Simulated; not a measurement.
The relaxed structure here is a generated cell of Pt: the first start was made by a random draw of sites in a space group, and the end was not matched to a known phase here, so it may be hypothetical. Known forms of Pt include space group No. 225.

One stationary structure of Pt. Method: PBEsol (plane waves to 420 eV, PAW, scalar-relativistic).

```cif
data_Pt
_chemical_formula_sum 'Pt1'
_space_group_name_H-M_alt 'P 1'
_space_group_IT_number 1
_cell_length_a 2.58717
_cell_length_b 2.58717
_cell_length_c 2.58717
_cell_angle_alpha 90.000
_cell_angle_beta 90.000
_cell_angle_gamma 90.000
loop_
_space_group_symop_operation_xyz
  'x, y, z'
loop_
_atom_site_label
_atom_site_type_symbol
_atom_site_fract_x
_atom_site_fract_y
_atom_site_fract_z
_atom_site_occupancy
Pt1 Pt 0.00000 0.00000 0.00000 1
```

### Question
Determine the symmetry and give the standard cell with its independent sites.

### Answer
Space group Pm-3m (No. 221); a = 2.587 Å, b = 2.587 Å, c = 2.587 Å, α = 90.00°, β = 90.00°, γ = 90.00°

```json
[
 {"atom": "Pt", "site": "1a", "symmetry": "m-3m", "x": "0.0000", "y": "0.0000", "z": "0.0000"}
]
```

This is the simple cubic type.

The shortest Pt–Pt distance is the cell edge, 2.59 Å.

The volume per atom is 17.32 Å³, the band gap is no gap (metallic) and the density of states at the Fermi level is about 1.2 states/eV/atom (0.05 eV Fermi–Dirac broadening, 18×18×18 k-mesh).

The run was not spin-polarised, so magnetic states were not tried.

The run could not lose the symmetry of its start, so the end can be a saddle point.
